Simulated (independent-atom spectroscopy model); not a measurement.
**Data sheet for LaInRh from an independent-atom model**

Density 8.483 g/cm³ (from a DFT-relaxed cell); formula mass 357 g/mol; mass fractions La 39.0 %, In 32.2 %, Rh 28.9 %.

**Electron mean free paths.** Calculated: TPP-2M for λ, Dirac partial waves of free atoms for elastic scattering, and the effective attenuation length L = λ(1 − 0.738 ω), ω being the single-scattering albedo. The TPP-2M gap parameter is set to 0, which shortens the paths if the solid is an insulator. Both formulas are extrapolated above 2 keV.

TPP-2M valence count per formula unit: 21; free-electron plasmon energy 20.4 eV.

```
energy (eV)  inelastic λ (nm)  elastic (nm)  transport (nm)  albedo  attenuation length (nm)
        256             0.731         0.404            1.33   0.354                    0.540
        500              1.12         0.553            2.06   0.351                    0.826
        700              1.41         0.651            2.81   0.334                     1.06
       1200              2.10         0.852            5.09   0.292                     1.65
       3000              4.32          1.39            16.3   0.209                     3.65
       3370              4.75          1.49            19.2   0.198                     4.05
       5000              6.56          1.87            33.5   0.164                     5.76
       8000              9.70          2.50            67.3   0.126                     8.80
```

**X-ray fluorescence.** Calculated with the Sherman equation for a thick sample under monochromatic light: primary fluorescence only, ideal detector. Only a fixed set of main lines is modelled (Kα, Kβ; from Sc Lℓ, Lη, Lα, Lβ1-4,6,15, Lγ1-3; from Gd Mα and Mβ, which are rough), and Siegbahn partners within 80 eV are merged at their weighted mean. Lines under 1 keV or 0.3 % are left out.

Conditions: 22.163 keV photons, incidence 60°, take-off 40° from the surface.

| energy (keV) | assignment | relative intensity | depth (μm) |
| --- | --- | --- | --- |
| 2.377 | Rh Lℓ | 0.48 | 0.63 |
| 2.696 | Rh Lα1,2 | 17.4 | 0.85 |
| 2.834 | Rh Lβ1 | 6.6 | 0.96 |
| 2.905 | In Lℓ | 1.4 | 1.0 |
| 2.906 | Rh Lβ3,4 | 4.6 | 1.0 |
| 3.001 | Rh Lβ2,15 | 1.5 | 1.1 |
| 3.112 | In Lη | 0.34 | 0.83 |
| 3.144 | Rh Lγ1 | 0.40 | 0.85 |
| 3.286 | In Lα1,2 | 29.4 | 0.82 |
| 3.364 | Rh Lγ2,3 | 0.67 | 0.86 |
| 3.487 | In Lβ1 | 12.5 | 0.88 |
| 3.559 | In Lβ3,4 | 8.1 | 0.92 |
| 3.714 | In Lβ2,15 | 4.1 | 1.0 |
| 3.922 | In Lγ1 | 1.4 | 0.89 |
| 4.121 | La Lℓ | 3.1 | 0.88 |
| 4.160 | In Lγ2,3 | 1.5 | 0.90 |
| 4.529 | La Lη | 1.5 | 1.1 |
| 4.649 | La Lα1,2 | 100.0 | 1.1 |
| 5.042 | La Lβ1 | 72.9 | 1.4 |
| 5.062 | La Lβ4 | 18.9 | 1.4 |
| 5.143 | La Lβ3 | 30.1 | 1.4 |
| 5.212 | La Lβ6 | 1.2 | 1.5 |
| 5.384 | La Lβ2,15 | 23.5 | 1.6 |
| 5.792 | La Lγ1 | 13.0 | 1.5 |
| 6.069 | La Lγ2,3 | 11.7 | 1.4 |

The depth is the 1/e sampling depth of each line in this geometry.

**Photoelectron survey.** Peak areas are calculated for a homogeneous solid (computed cross sections, dipole angular factors, TPP-2M paths, tabulated binding energies of the elements, no chemical shifts). The TPP-2M gap parameter is set to 0, which shortens the paths if the solid is an insulator. Listed are full shells bound by more than 14 eV, with kinetic energy above 150 eV and area above 1 % of the strongest (a doublet is listed only if both partners pass the cuts on binding and kinetic energy, and then whole if its stronger partner passes 1 %); Auger lines and the 2s levels of N, O and F are left out, and shallow levels are bands in real solids.

Conditions: photon energy 1486.7 eV, 45° between source and analyser.

| binding energy (eV) | assignment | relative intensity |
| --- | --- | --- |
| 16.8 | La 5p3/2 | 2.8 |
| 16.9 | In 4d5/2 | 8.6 |
| 17.7 | In 4d3/2 | 6.0 |
| 19.3 | La 5p1/2 | 1.4 |
| 34.3 | La 5s | 1.3 |
| 47.3 | Rh 4p3/2 | 6.9 |
| 50.5 | Rh 4p1/2 | 3.6 |
| 73.5 | In 4p | 14.4 |
| 81.4 | Rh 4s | 3.1 |
| 102.5 | La 4d5/2 | 23.5 |
| 105.3 | La 4d3/2 | 16.2 |
| 122.9 | In 4s | 4.1 |
| 196.0 | La 4p3/2 | 15.9 |
| 205.8 | La 4p1/2 | 7.7 |
| 274.7 | La 4s | 6.0 |
| 307.2 | Rh 3d5/2 | 45.5 |
| 311.9 | Rh 3d3/2 | 31.2 |
| 443.9 | In 3d5/2 | 66.1 |
| 451.4 | In 3d3/2 | 45.4 |
| 496.5 | Rh 3p3/2 | 33.2 |
| 521.3 | Rh 3p1/2 | 16.5 |
| 628.1 | Rh 3s | 10.7 |
| 665.3 | In 3p3/2 | 36.2 |
| 703.2 | In 3p1/2 | 17.3 |
| 827.2 | In 3s | 10.4 |
| 836.0 | La 3d5/2 | 100.0 |
| 853.0 | La 3d3/2 | 68.2 |
| 1128.0 | La 3p3/2 | 29.2 |
| 1209.0 | La 3p1/2 | 11.5 |
